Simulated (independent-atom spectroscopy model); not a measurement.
## DyAsO₄: photoelectron survey

Material: DyAsO₄, density 6.367 g/cm³ (from a cell in the Crystallography Open Database). Peak areas are calculated for a homogeneous solid (computed cross sections, dipole angular factors, TPP-2M paths, tabulated binding energies of the elements, no chemical shifts). The TPP-2M gap parameter is set to 0, which shortens the paths if the solid is an insulator. Listed are full shells bound by more than 14 eV, with kinetic energy above 150 eV and area above 1 % of the strongest (a doublet is listed only if both partners pass the cuts on binding and kinetic energy, and then whole if its stronger partner passes 1 %); Auger lines and the 2s levels of N, O and F are left out, and shallow levels are bands in real solids.

Conditions: photon energy 1486.7 eV, 45° between source and analyser.

Peaks as binding energy (eV) (assignment, relative intensity): 26.3 (Dy 5p, 5.1), 41.7 (As 3d, 12.3), 49.9 (Dy 5s, 1.7), 141.2 (As 3p3/2, 16.0), 146.2 (As 3p1/2, 8.3), 153.6 (Dy 4d, 70.4), 204.7 (As 3s, 7.2), 293.2 (Dy 4p3/2, 22.5), 333.5 (Dy 4p1/2, 10.0), 414.2 (Dy 4s, 7.6), 532.0 (O 1s, 50.3), 1292.0 (Dy 3d5/2, 100.0), 1333.0 (Dy 3d3/2, 63.7).
